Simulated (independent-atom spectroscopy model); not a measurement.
**Ti₃VS₆: ion backscattering**

Material: Ti₃VS₆, density 3.616 g/cm³ (from a DFT-relaxed cell). Calculated for a thin film: kinematic factor at the mean atomic weight, Rutherford cross section in the laboratory frame with L'Ecuyer screening, area = atoms × cross section. Energy loss, isotope splitting and nuclear resonances are left out, resolution is ideal, and atoms about as light as the ion give no peak.

Conditions: 1 MeV ⁴He ions, scattering angle 150°.

```csv
energy (keV),assignment,relative intensity,kinematic factor,cross section (b/sr)
626,S,100.0,0.6259,1.48
731,Ti,95.8,0.7314,2.83
745,V,34.9,0.7454,3.09
```

Q: How do the shares of the listed intensity compare with the atomic fractions?

A: S: 43.3 % of the intensity, 60.0 % of the atoms; Ti: 41.5 % of the intensity, 30.0 % of the atoms; V: 15.1 % of the intensity, 10.0 % of the atoms. The Rutherford cross section grows roughly as Z².
